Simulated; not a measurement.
Polymorphs of Li, each relaxed with LDA in a plane-wave PAW code:

A: bcc (W type) (Im-3m)
a = 3.3628 Å, b = 3.3628 Å, c = 3.3628 Å, α = 90.00°, β = 90.00°, γ = 90.00°

```json
[
 {"atom": "Li", "site": "2a", "symmetry": "m-3m", "x": "0.0000", "y": "0.0000", "z": "0.0000"}
]
```

B: hcp (Mg type) (P6_3/mmc)
a = b = 2.9909 Å, c = 4.8951 Å, α = β = 90.00°, γ = 120.00°

```tsv
atom	site	symmetry	x	y	z
Li	2c	-6m2	0.3333	0.6667	0.2500
```

Question: Rank these by energy per atom at 0 K (lowest first), as LDA gives it.

Answer: B (+0 meV/atom), A (+5 meV/atom)

Not the usual ambient phase: B. All cells were relaxed under the symmetry of their starts (and spin orders); stability against distortions was not tested throughout.

Energies hold the estimated change up to a 700 eV cutoff; steps of a few meV lie near the error of the meshes.

Potentials: the earlier of the program's two PAW sets. The files were generated under PBE; for other functionals the program regenerates the frozen cores, and for LDA and PBEsol the local potential too.
